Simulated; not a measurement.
A plane-wave DFT run (scalar-relativistic PAW potentials unless the input names others): input and command.

```yaml
crystal:
  lattice:
    - [3.8601906154, 0.0, 0.0]
    - [0.0, 3.8601906154, 0.0]
    - [0.0, 0.0, 24.4591339217]
  atoms:
    - { symbol: In, position: [0.5, 0.5, 0.3475184374] }
    - { symbol: P, position: [0.0, 0.0, 0.3475184374] }
    - { symbol: In, position: [0.0, 0.0, 0.4595515666] }
    - { symbol: P, position: [0.5, 0.5, 0.4573190961] }
    - { symbol: In, position: [0.5, 0.5, 0.5659305434] }
    - { symbol: P, position: [0.0, 0.0, 0.5722086553] }
    - { symbol: Br, position: [0.1666666667, 0.1666666667, 0.7127244927] }
basis:
  ecutwfc: 420
kpoints:
  mp_grid: { grid: [12, 12, 1] }
hamiltonian:
  xc: pbesol
scf:
  occupations: { method: gaussian, width: 0.1 }
output:
  forces: true
  eigenvalues: true
  stress: true
efield:
  axis: 3
  dipole_correction: true
  ramp_width: 0.04
```

```bash
dft run input.yaml --threads 2 --pin off --max-ram 5120MiB --backend cpu --events-out ev --progress --plain --runs-dir out
```

Abridged log:
```
Basis set: ecut = 420 eV, 7177 PW (Γ), exchange–correlation on 54×54×360 points (8 copies of the dense FFT grid, shifted against one another)
Bands: 38, of which v1, the nominal top of the filled ones, is band 31 counted from 1 (30 counted from 0)
Symmetry: 2 space group operations
k-points: 43 of 144 (time reversal used)
SCF iter   1: F=—  HF=-21531.282150 eV  |F-HF|=—  |Δ(HF+E_count)|=         —  Δρ=5.39e-3  dr2=1.71e0  ethr=1.77e-3  p=-0.243 e·Å  D=-1.21e-1 V/Å  ΔV_dip=2.96 eV  dr2_dipole=8.38e-1  V_vac-E_F(+/−)=7.56/4.60 eV  ⟨swp⟩=12.3  Hψ=9821  notcnv=0
efield: sawtooth ramp at fractional position 0.0101 (placed from the atoms, in the widest stretch of the axis that holds none; the zero of the levels goes with the place), width 0.0400; the density the first Hamiltonian is built on has a dipole p = -0.243 e·Å; the dipole correction subtracts the counter field D = -1.21e-1 V/Å, which shifts the + side's vacuum level by +2.96 eV against the − side's; the planar-averaged density in the ramp window peaks in size at 1.7e-5 e/Å³
SCF iter   2: F=—  HF=-21531.238171 eV  |F-HF|=—  |Δ(HF+E_count)|=   4.40e-2  Δρ=2.49e-3  dr2=1.07e-1  ethr=1.77e-3  p=-0.245 e·Å  D=-1.22e-1 V/Å  ΔV_dip=2.97 eV  dr2_dipole=5.66e-2  V_vac-E_F(+/−)=7.49/4.52 eV  ⟨swp⟩=1.3  Hψ=1990  notcnv=0  defer=19
SCF iter   3: F=—  HF=-21531.236374 eV  |F-HF|=—  |Δ(HF+E_count)|=   1.80e-3  Δρ=1.98e-3  dr2=6.11e-2  ethr=1.76e-4  p=-0.238 e·Å  D=-1.18e-1 V/Å  ΔV_dip=2.89 eV  dr2_dipole=2.19e-2  V_vac-E_F(+/−)=7.43/4.54 eV  ⟨swp⟩=2.3  Hψ=2204  notcnv=0  defer=65
SCF iter   4: F=—  HF=-21531.233969 eV  |F-HF|=—  |Δ(HF+E_count)|=   2.40e-3  Δρ=3.28e-4  dr2=1.11e-3  ethr=1.00e-4  p=-0.238 e·Å  D=-1.18e-1 V/Å  ΔV_dip=2.89 eV  dr2_dipole=6.74e-7  V_vac-E_F(+/−)=7.42/4.53 eV  ⟨swp⟩=1.0  Hψ=1551  notcnv=0  defer=65
SCF iter   5: F=—  HF=-21531.233929 eV  |F-HF|=—  |Δ(HF+E_count)|=   3.99e-5  Δρ=1.30e-4  dr2=3.28e-4  ethr=1.82e-6  p=-0.237 e·Å  D=-1.17e-1 V/Å  ΔV_dip=2.87 eV  dr2_dipole=1.34e-4  V_vac-E_F(+/−)=7.41/4.54 eV  ⟨swp⟩=2.1  Hψ=2224  notcnv=0  defer=65
SCF iter   6: F=—  HF=-21531.233920 eV  |F-HF|=—  |Δ(HF+E_count)|=   9.38e-6  Δρ=5.58e-5  dr2=7.50e-5  ethr=5.37e-7  p=-0.236 e·Å  D=-1.17e-1 V/Å  ΔV_dip=2.87 eV  dr2_dipole=2.08e-5  V_vac-E_F(+/−)=7.41/4.54 eV  ⟨swp⟩=1.4  Hψ=1686  notcnv=0  defer=65
SCF iter   7: F=—  HF=-21531.233823 eV  |F-HF|=—  |Δ(HF+E_count)|=   9.71e-5  Δρ=2.59e-5  dr2=1.12e-5  ethr=1.23e-7  p=-0.236 e·Å  D=-1.17e-1 V/Å  ΔV_dip=2.86 eV  dr2_dipole=1.12e-6  V_vac-E_F(+/−)=7.40/4.54 eV  ⟨swp⟩=1.5  Hψ=1784  notcnv=0  defer=61
SCF iter   8: F=—  HF=-21531.233823 eV  |F-HF|=—  |Δ(HF+E_count)|=   4.91e-7  Δρ=1.22e-5  dr2=2.09e-6  ethr=1.84e-8  p=-0.236 e·Å  D=-1.17e-1 V/Å  ΔV_dip=2.86 eV  dr2_dipole=3.17e-8  V_vac-E_F(+/−)=7.40/4.54 eV  ⟨swp⟩=2.1  Hψ=2015  notcnv=0  defer=60
SCF iter   9: F=—  HF=-21531.233822 eV  |F-HF|=—  |Δ(HF+E_count)|=   1.05e-7  Δρ=6.13e-6  dr2=3.95e-7  ethr=3.43e-9  p=-0.236 e·Å  D=-1.17e-1 V/Å  ΔV_dip=2.86 eV  dr2_dipole=4.96e-8  V_vac-E_F(+/−)=7.40/4.54 eV  ⟨swp⟩=2.3  Hψ=2424  notcnv=0  defer=60
SCF iter  10: F=-21531.233822 eV  HF=-21531.233822 eV  |F-HF|=3.55e-8  |Δ(HF+E_count)|=  1.09e-10  Δρ=2.07e-6  dr2=6.60e-8  ethr=1.64e-10  p=-0.236 e·Å  D=-1.17e-1 V/Å  ΔV_dip=2.86 eV  dr2_dipole=5.26e-9  V_vac-E_F(+/−)=7.40/4.54 eV  ⟨swp⟩=13.5  Hψ=8311  notcnv=0
SCF 1 converged in 10 iterations: F = -21531.233822 eV  dr2 = 6.60e-8
SCF converged after 10 iterations
Free energy (F): -21531.233822 eV
Harris-Foulkes:  -21531.233822 eV  (|F-HF|=3.55e-8)
Internal energy: -21531.187308 eV  (E = F + TS)
E sigma→0 (E₀):  -21531.210565 eV
Entropy (-TS):   -0.046515 eV (-6.645 meV/atom)
Fermi energy:    -0.120086 eV
Dipole field:    D = -0.117041 V/Å  (p = -0.235741 e·Å, saw-weighted, corrected)
Work function:   Φ+ = 7.4051 eV   Φ− = 4.5423 eV
Levels:          The Fermi level and band energies are counted from a zero that moves with the ramp; work functions are not
--- Forces (eV/Å), atoms counted from 1 ---
  atom   1  In    -0.00650398    -0.00650398     0.14789773
  atom   2  P      0.01641797     0.01641797    -0.08835602
  atom   3  In    -0.00758854    -0.00758854    -0.10780010
  atom   4  P     -0.00279915    -0.00279915     0.11656192
  atom   5  In    -0.02681201    -0.02681201     0.45024278
  atom   6  P      0.04192503     0.04192503     0.06558415
  atom   7  Br    -0.01463992    -0.01463992    -0.58414960
--- Stress (GPa, compression-positive) ---
       -1.331972      -0.013775      -0.031611
       -0.013775      -1.331972      -0.031611
       -0.031611      -0.031611      -1.070215
  P = ⅓ Tr σ = -1.2447 GPa (-12.447 kbar)
```

Apart from outputs and empty bands, the input differs from a reference run on usual settings in kpoints.mp_grid.grid: [8, 8, 1] → [12, 12, 1]. The reference, at the same geometry (not necessarily relaxed), gave pressure -1.26 GPa (averaged over a cell that holds vacuum), largest force 0.585 eV/Å, no gap on the mesh. This run converged in 10 SCF iterations (reference: 10) with an energy at zero smearing 1.31 meV/atom above the reference's, pressure -1.24 GPa (averaged over a cell that holds vacuum), largest force 0.585 eV/Å, no gap on the mesh.

It took 32 s on 2 threads of Intel(R) Xeon(R) Platinum 8488C (Sapphire Rapids) (shared host), peak memory 0.83 GiB.